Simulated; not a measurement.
Data:

Ni3Ge:
```cif
data_GeNi3
_chemical_formula_sum 'Ni3 Ge1'
_space_group_name_H-M_alt 'P 1'
_space_group_IT_number 1
_cell_length_a 3.57838
_cell_length_b 3.57838
_cell_length_c 3.57838
_cell_angle_alpha 90.000
_cell_angle_beta 90.000
_cell_angle_gamma 90.000
loop_
_space_group_symop_operation_xyz
  'x, y, z'
loop_
_atom_site_label
_atom_site_type_symbol
_atom_site_fract_x
_atom_site_fract_y
_atom_site_fract_z
_atom_site_occupancy
Ni1 Ni 0.50000 0.00000 0.50000 1
Ni2 Ni 0.00000 0.50000 0.50000 1
Ni3 Ni 0.50000 0.50000 0.00000 1
Ge1 Ge 0.00000 0.00000 0.00000 1
```

This is the PBE-relaxed structure.

Task: All from the unnamed program at the PBE level (PAW), unless another level is named. Predict the electronic character.

Result: metallic (no gap).

Task: Next, the formation energy from the elements (no fitted shifts)?

Result: -0.28 eV/atom.

Task: Predict the density of states at the Fermi level.

Result: 0.55 states/eV per atom (mean over ±0.08 eV).

Space group Pm-3m (Cu3Au type). The first step of the workflow began from a Materials Project structure, measured or hypothetical; the Crystallography Open Database copy checked does not list it. Whether it is the stable phase at ambient conditions was not checked. The cell was relaxed with PBE under the symmetry of its start; whether a distortion lowers the energy is not shown. The run is not spin-polarised. The references are the lowest solids computed at this level, not always the standard phases. Scalar-relativistic: spin–orbit coupling is off unless named, which matters more the heavier the elements.

Potentials: the earlier of the program's two PAW sets.
